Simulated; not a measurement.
YPd3:
```cif
data_Pd3Y
_chemical_formula_sum 'Y1 Pd3'
_space_group_name_H-M_alt 'Pm-3m'
_space_group_IT_number 221
_space_group_name_Hall '-P 4 2 3'
_cell_length_a 4.01602
_cell_length_b 4.01602
_cell_length_c 4.01602
_cell_angle_alpha 90.000
_cell_angle_beta 90.000
_cell_angle_gamma 90.000
loop_
_atom_site_label
_atom_site_type_symbol
_atom_site_symmetry_multiplicity
_atom_site_Wyckoff_symbol
_atom_site_fract_x
_atom_site_fract_y
_atom_site_fract_z
_atom_site_occupancy
Y1 Y 1 a 0.00000 0.00000 0.00000 1
Pd1 Pd 3 c 0.00000 0.50000 0.50000 1
```

Relaxed with LDA.

Problem. Decompose the optical modes at the zone centre into irreducible representations, and say which are infrared and Raman allowed.

Solution. Point group m-3m: Γ_opt = 2T1u + T2u. Infrared: T1u. Raman: none.

Problem. Assign frequencies (DFPT, DFT-LDA with PAW potentials).

Solution. T1u 132, T2u 142, T1u 198 cm⁻¹.

The first step of the workflow began from a Materials Project structure, measured or hypothetical; the Crystallography Open Database files this formula in space group No. 221, but the cells were not matched. Whether it is the stable phase at ambient conditions was not checked. Symmetry was held in the LDA relaxation; of distortions, only those at the zone centre were tested. No spin polarisation was allowed. As this level gives no gap, phonon frequencies hold no LO–TO term and depend on the k-mesh and smearing (Fermi–Dirac, 0.1 eV here).

Potentials: the later of the program's two PAW sets.
